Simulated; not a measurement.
Data:

Zr3O:
Space group R-3c, hexagonal axes (No. 167); a = b = 5.6569 Å, c = 15.5797 Å, α = β = 90.00°, γ = 120.00°

```csv
atom,site,symmetry,x,y,z
Zr,18e,.2,0.3419,0.3419,0.2500
O,6b,-3.,0.0000,0.0000,0.0000
```
(The calculation used a cell of 8 atoms; values per cell refer to that cell.)

This is the r²SCAN-relaxed structure.

Task: All from r²SCAN in a plane-wave PAW code, unless another level is named. Estimate the electronic character.

Result: metallic (no gap).

Task: And the formation energy from the elements (no fitted shifts)?

Result: -1520 meV/atom.

Task: Next, the density of states at the Fermi level?

Result: 0.33 states/eV per atom (mean over ±0.08 eV).

The workflow started from a Materials Project entry (that database holds measured and hypothetical structures alike); the Crystallography Open Database files this formula in space group No. 167, but the cells were not matched. Whether it is the stable phase at ambient conditions was not checked. The r²SCAN relaxation kept the symmetry of its start; its stability against distortions is not shown here. The run is not spin-polarised. The references are the lowest solids computed at this level, not always the standard phases (solids in place of the gases). Spin–orbit coupling is left out wherever it is not named.

Potentials: the later of the program's two PAW sets.
